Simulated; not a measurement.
A plane-wave DFT run (scalar-relativistic PAW potentials unless the input names others): input and command.

```yaml
crystal:
  lattice:
    - [5.7930562791, 0.0, 0.0]
    - [-2.8965281396, 5.0169339032, 0.0]
    - [0.0, 0.0, 4.6748113681]
  atoms:
    - { symbol: Ru, position: [0.3333333333, 0.6666666667, 0.25] }
    - { symbol: Ru, position: [0.6666666667, 0.3333333333, 0.75] }
    - { symbol: Au, position: [0.8303919044, 0.6607838089, 0.25] }
    - { symbol: Au, position: [0.1696080956, 0.8303919044, 0.75] }
    - { symbol: Au, position: [0.3392161911, 0.1696080956, 0.25] }
    - { symbol: Au, position: [0.1696080956, 0.3392161911, 0.75] }
    - { symbol: Au, position: [0.8303919044, 0.1696080956, 0.25] }
    - { symbol: Au, position: [0.6607838089, 0.8303919044, 0.75] }
basis:
  ecutwfc: 420
kpoints:
  mp_grid: { grid: [6, 6, 8] }
hamiltonian:
  xc: pbe
scf:
  occupations: { method: gaussian, width: 0.1 }
  initial_density: { chi_scale: 0.3 }
  convergence: { dr2_threshold: 1.0e-11 }
output:
  forces: true
  eigenvalues: true
  stress: true
```

```bash
dft run input.yaml --threads 1 --pin off --max-ram 2560MiB --backend cpu --events-out ev --progress --plain --runs-dir out
```

Abridged log:
```
Pseudopotentials: kind: paw
Pseudopotential: Ru, paw, valence charge 16, recommended cutoff 420 eV (normal)
Pseudopotential: Au, paw, valence charge 19, recommended cutoff 420 eV (normal)
Functional definition: PBE
Crystal: 8 atoms, lattice volume = 135.866 Å³
Basis set: ecut = 420 eV, 2667 PW (Γ), exchange–correlation on 80×80×64 points (8 copies of the dense FFT grid, shifted against one another)
Bands: 88, of which v1, the nominal top of the filled ones, is band 73 counted from 1 (72 counted from 0)
Symmetry: 24 space group operations
Space group: P63/mmc (ITA 194), of the structure as read, at distance tolerance 5.1e-5 Å
k-points: 35 of 288
Initial density: superposition of atomic densities (chi_scale 0.3, normalization cell, long waves kept (reshape's long-wave potential 0.02 eV rms))
Initial wavefunctions: pseudopotential atomic-orbital guess
Functional: x = pbe(κ = 0.804, μ = 0.21951497), c = pbe(β = 0.06672455)
SCF iter   1: F=—  HF=-90685.775841 eV  |F-HF|=—  |Δ(HF+E_count)|=         —  Δρ=2.94e-1  dr2=2.47e2  ethr=3.10e-3  ⟨swp⟩=5.1  Hψ=9221  notcnv=0  defer=82
SCF iter   2: F=—  HF=-90653.323948 eV  |F-HF|=—  |Δ(HF+E_count)|=    3.25e1  Δρ=8.30e-2  dr2=2.09e1  ethr=3.10e-3  ⟨swp⟩=3.1  Hψ=6429  notcnv=0  defer=247
SCF iter   3: F=—  HF=-90650.717023 eV  |F-HF|=—  |Δ(HF+E_count)|=    2.61e0  Δρ=4.39e-2  dr2=2.99e0  ethr=3.10e-3  ⟨swp⟩=2.1  Hψ=4817  notcnv=0  defer=256
SCF iter   4: F=—  HF=-90650.179905 eV  |F-HF|=—  |Δ(HF+E_count)|=   5.37e-1  Δρ=1.84e-2  dr2=1.26e0  ethr=2.05e-3  ⟨swp⟩=2.2  Hψ=5095  notcnv=0  defer=249
SCF iter   5: F=—  HF=-90650.045002 eV  |F-HF|=—  |Δ(HF+E_count)|=   1.35e-1  Δρ=3.81e-3  dr2=4.01e-2  ethr=8.64e-4  ⟨swp⟩=1.9  Hψ=3456  notcnv=0  defer=248
SCF iter   6: F=—  HF=-90650.038192 eV  |F-HF|=—  |Δ(HF+E_count)|=   6.81e-3  Δρ=1.74e-3  dr2=5.21e-3  ethr=2.75e-5  ⟨swp⟩=2.1  Hψ=5251  notcnv=0  defer=248
SCF iter   7: F=—  HF=-90650.037742 eV  |F-HF|=—  |Δ(HF+E_count)|=   4.50e-4  Δρ=6.77e-4  dr2=7.35e-4  ethr=3.57e-6  ⟨swp⟩=1.5  Hψ=2976  notcnv=0  defer=248
SCF iter   8: F=—  HF=-90650.037692 eV  |F-HF|=—  |Δ(HF+E_count)|=   4.96e-5  Δρ=1.50e-4  dr2=2.36e-5  ethr=5.04e-7  ⟨swp⟩=2.1  Hψ=3472  notcnv=0  defer=248
SCF iter   9: F=—  HF=-90650.037650 eV  |F-HF|=—  |Δ(HF+E_count)|=   4.26e-5  Δρ=5.22e-5  dr2=4.99e-6  ethr=1.61e-8  ⟨swp⟩=2.1  Hψ=4333  notcnv=0  defer=248
SCF iter  10: F=—  HF=-90650.037654 eV  |F-HF|=—  |Δ(HF+E_count)|=   4.65e-6  Δρ=8.80e-6  dr2=7.26e-8  ethr=3.42e-9  ⟨swp⟩=2.6  Hψ=4800  notcnv=0  defer=248
SCF iter  11: F=—  HF=-90650.037654 eV  |F-HF|=—  |Δ(HF+E_count)|=   6.62e-9  Δρ=2.15e-6  dr2=5.91e-9  ethr=4.97e-11  ⟨swp⟩=2.4  Hψ=5312  notcnv=0  defer=248
SCF iter  12: F=—  HF=-90650.037654 eV  |F-HF|=—  |Δ(HF+E_count)|=  8.59e-10  Δρ=6.55e-7  dr2=8.04e-10  ethr=4.05e-12  ⟨swp⟩=2.0  Hψ=4218  notcnv=0  defer=248
SCF iter  13: F=—  HF=-90650.037654 eV  |F-HF|=—  |Δ(HF+E_count)|=  1.46e-11  Δρ=1.69e-7  dr2=5.28e-11  ethr=1.00e-12  ⟨swp⟩=1.5  Hψ=2887  notcnv=0  defer=248
SCF iter  14: F=-90650.037654 eV  HF=-90650.037654 eV  |F-HF|=1.46e-11  |Δ(HF+E_count)|=  1.46e-11  Δρ=4.46e-8  dr2=2.23e-12  ethr=1.00e-12  ⟨swp⟩=12.0  Hψ=16185  notcnv=0
SCF 1 converged in 14 iterations: F = -90650.037654 eV  dr2 = 2.23e-12
SCF converged after 14 iterations
Free energy (F): -90650.037654 eV
Harris-Foulkes:  -90650.037654 eV  (|F-HF|=1.46e-11)
Internal energy: -90649.981104 eV  (E = F + TS)
E sigma→0 (E₀):  -90650.009379 eV
Entropy (-TS):   -0.056550 eV (-7.069 meV/atom)
Fermi energy:    19.787489 eV
--- Forces (eV/Å), atoms counted from 1 ---
  atom   1  Ru     0.00000000     0.00000000     0.00000000
  atom   2  Ru     0.00000000     0.00000000     0.00000000
  atom   3  Au     0.00000000    -0.00438518     0.00000000
  atom   4  Au     0.00379768    -0.00219259     0.00000000
  atom   5  Au     0.00379768     0.00219259     0.00000000
  atom   6  Au     0.00000000     0.00438518     0.00000000
  atom   7  Au    -0.00379768     0.00219259     0.00000000
  atom   8  Au    -0.00379768    -0.00219259     0.00000000
--- Stress (GPa, compression-positive) ---
       -0.019653       0.000000       0.000000
        0.000000      -0.019653       0.000000
        0.000000       0.000000      -0.015051
  P = ⅓ Tr σ = -0.0181 GPa (-0.181 kbar)
```

Apart from outputs, empty bands and the relaxation, which only the reference makes, the input differs from a reference run on usual settings in scf.initial_density.chi_scale: not typed → 0.3; scf.convergence.dr2_threshold: not typed → 1e-11. The reference, at the same geometry, ended its own course with pressure -0.02 GPa, largest force 0.004 eV/Å, no gap on the mesh. This run converged in 14 SCF iterations with an energy at zero smearing within 0.01 meV/atom of the reference's, pressure -0.02 GPa, largest force 0.004 eV/Å, no gap on the mesh.

It took 35 s on 1 thread of Arm Neoverse V2, on a shared host, peak memory 0.57 GiB.